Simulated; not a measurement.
Ge(SbTe2)2 (space group R3m)

```xyz
7
Lattice="2.1041 1.2148 13.3099 -2.1041 1.2148 13.3099 0.0000 -2.4296 13.3099" Properties=species:S:1:pos:R:3 pbc="T T T"
Ge     0.0000     0.0000    17.1572
Sb     0.0000     0.0000    22.8138
Sb     0.0000     0.0000     0.1258
Te     0.0000     0.0000     5.2541
Te     0.0000     0.0000    34.4241
Te     0.0000     0.0000    11.5204
Te     0.0000     0.0000    28.4960
```

The slice is a (0001) plane (indices of the conventional cell) through the point (0.714, 0.714, 0.714) (fractional), spanned by u = [1 0 -1] and v = [-1 2 -1] in vectors of this cell: u (4.21 Å) and v (7.29 Å, at 90° to u). It covers one period; positions are fractions (u, v).

Calculation: LDA (plane waves to 420 eV, PAW, scalar-relativistic). k mesh 13×13×13. These are valence fields of a PAW run, semicore shells included where kept as valence: close to a nucleus they are smooth pseudo fields. Ge(SbTe2)2 was relaxed with its symmetry unable to fall. Spin-orbit coupling is left out, though Sb and Te are heavy. This structure of Ge(SbTe2)2 comes from the Materials Project and wasn't matched to a measured cell, so whether it has been observed is unchecked.

Task: Sketch the electron localisation function (ELF) on this plane as a map.

Result: 
```
|xx:#%@+. .+@%#:x|
|.:*%@%-   -%@%*:|
|*#%%@*:   :*@%%#|
|%%@@#-.   .-#@@%|
|@@@*-.     .-*@@|
|**=:.       .:=*|
|-:.    ...    .:|
|... .:=+++=:. ..|
|...:=*%@@@%*=:..|
|..:=%@@%%%@@%=:.|
|..-#@@%#*#%@@#-.|
| .=@@%*:.:*%@@=.|
| .+@%#:xxx:#%@+.|
| .+@%*.xxx.*%@+.|
| .+@%#:xxx:#%@+.|
|  -%@%*:.:*%@%- |
|  :*@%%#*#%%@*: |
|  .-#@@%%%@@#-. |
|   .-*@@@@@*-.  |
|    .:=***=:.   |
|..    .:-:.    .|
|++=:. ..... .:=+|
|@@%*=:.....:=*%@|
|%%@@%=:...:=%@@%|
|*#%@@#-...-#@@%#|
|.:*%@@=. .=@@%*:|
|xx:#%@+. .+@%#:x|
|xx.*%@+. .+@%*.x|
```
Scale: ten equal steps from 0.05 (start of ' ') to 0.62 (end of '@'), in the order ' .:-=+*#%@'. Values: electron localisation function (ELF). The map has 16 points along u (one character each, u = 0 at the left) and 28 along v (v = 0 in the bottom row). Points within 0.5 Å of a nucleus are blanked (x), as the pseudised field means little there.
